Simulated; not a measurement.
## How the vibrations of Ta3Ru change with volume

Theory: DFT LDA, scalar-relativistic, plane waves, PAW. Plane waves to 420 eV; Γ-centred k mesh 12×12×12; Fermi-Dirac smearing of 0.15 eV. No spin polarisation. Phonons by linear response, acoustic sum rule imposed.

Equilibrium structure at this level:
```xyz
4
Lattice="0.0000 3.1736 3.1736 3.1736 0.0000 3.1736 3.1736 3.1736 0.0000" Properties=species:S:1:pos:R:3 pbc="T T T"
Ta    1.5868    1.5868    1.5868
Ta    4.7604    4.7604    4.7604
Ta    3.1736    3.1736    3.1736
Ru    0.0000    0.0000    0.0000
```

In a metal, frequencies depend on the k mesh and the smearing, soft modes most. Spin–orbit coupling is left out, which can shift energies with elements as heavy as these.

Cells at 0.98 and 1.02 times the equilibrium volume were relaxed in shape and atoms as far as symmetry leaves them free; γ = −d ln ν / d ln V, modes matched by rank.

Q: Give the optical frequencies at Γ (cm⁻¹) at the three volumes and the mode Grüneisen parameters.

A:
```
0.98 V    V  1.02 V     γ  degeneracy
   169  163     157  1.90           3
   194  187     179  2.06           3
   199  192     185  1.79           3
```

Q: What pressures hold the two strained cells, and what bulk modulus follows?

A: 5.35 GPa at 0.98 V and -4.83 GPa at 1.02 V, so B = −dP/d ln V ≈ 254 GPa.

Wall-clock times, where recorded: LDA single point (2 runs, 4 atoms), 2.9 s each on 2 threads; LDA cell relaxation (4 atoms), 14 s on 2 threads; LDA phonon run (3 runs), 83 s to 2.7 min each on one thread. They ran on Arm Neoverse V2 or Intel Xeon 6975P-C (Granite Rapids). Each time covers all that its run computed. The hosts were shared, and the program was a development build.
